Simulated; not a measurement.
Sn (beta-Sn type, space group I4_1/amd)

```
Sn
1.0
   -2.97355     2.97355     1.60610
    2.97355    -2.97355     1.60610
    2.97355     2.97355    -1.60610
Sn
2
Direct
  0.75000   0.25000   0.50000
  0.00000   0.00000   0.00000
```

Scan: atom 1 (Sn, nearest neighbour Sn at 3.080 Å; its periodic images, 3.21 Å or more away, move with it) is displaced along Cartesian z, direction (0.000, 0.000, 1.000) in Cartesian axes, by s. The other atoms stay.

Calculation: PBE (plane waves to 420 eV, PAW, scalar-relativistic). k mesh 13×13×13 (Γ-centred), Fermi-Dirac smearing 0.05 eV. Energies are smeared free energies. With partly filled bands, energies and forces of such displacements shift with the k mesh and the smearing. Sn was relaxed with its symmetry unable to fall. The PAW data are the program's earlier set. ΔE is measured from the undisplaced structure. The last digit holds for this mesh only.

```
s (Å)   ΔE (meV/cell)
------  -------------
-0.620       withheld
-0.496          33.03
-0.372          21.95
-0.248          10.62
-0.124           2.78
0.000            0.00
0.124            2.78
0.248           10.62
0.372           21.95
0.496           33.03
0.620        withheld
```

### Question
Fit an even polynomial form (powers 2, 4, 6) to the given rows and predict ΔE at s = -0.620.

### Answer
Least squares on the 9 given rows: ΔE = (182.2)·s² + (-139.0)·s⁴ + (-226.9)·s⁶, in meV/cell with s in Å; root-mean-square residual 0.007 meV/cell. At -0.620 the fit gives 36.61 meV/cell; the calculation gives 41.19 meV/cell, so the extrapolation is off by -4.58 (-11.1 %). The quadratic term alone would give 70.04 meV/cell.

(A displaced cell: forces are minus the slopes of the energy, force constants its curvatures, and phonons follow from these.)
